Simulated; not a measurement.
MgCl$_{2}$:
```
MgCl2
1.0
    3.67485     0.00000     0.00000
   -1.83743     3.18252     0.00000
    0.00000     0.00000     6.79975
Mg Cl
1 2
Cartesian
  0.00000   0.00000   0.00000
  0.00000   2.12168   1.37264
  1.83743   1.06084   5.42711
```

Relaxed with PBE. Special points in fractions of this cell's reciprocal vectors: Γ (0.000, 0.000, 0.000); M (0.500, 0.000, 0.000); K (0.333, 0.333, 0.000); A (0.000, 0.000, 0.500); L (0.500, 0.000, 0.500); H (0.333, 0.333, 0.500).

Problem. List the band energies nearest the valence-band maximum at these points for plane-wave PAW PBE.

Solution. In eV from the valence-band maximum; about four levels below and three above (degenerate sets whole), none deeper than 8.9 eV; points with the same levels are listed once.

| k | below | above |
|---|---|---|
| Γ | -0.41 -0.41 -0.06 -0.04 -0.04 | 5.66 7.29 9.83 |
| M | -1.06 -0.98 -0.40 -0.36 | 6.91 8.09 8.62 |
| K | -2.11 -2.11 -1.41 -0.49 -0.49 | 7.75 9.82 9.82 |
| A | -0.40 -0.40 -0.05 -0.05 | 6.41 7.15 9.13 |
| L | -1.04 -0.83 -0.40 -0.39 | 6.85 7.95 8.68 |
| H | -2.17 -2.17 -1.46 -0.38 -0.38 | 7.99 9.24 9.24 |

Space group P-3m1 (CdI2 type). The first step of the workflow began from a Materials Project structure, measured or hypothetical; the Crystallography Open Database files this formula in space group No. 164, but the cells were not matched. Whether it is the stable phase at ambient conditions was not checked. The PBE relaxation kept the symmetry of its start; its stability against distortions is not shown here. The volume lies over 15 % above that of the usual cell of this phase: another minimum, or an error of the functional. A crystal of weakly bound layers computed without a dispersion correction: the cell and the soft elastic constants depend strongly on that.

Potentials: the later of the program's two PAW sets.
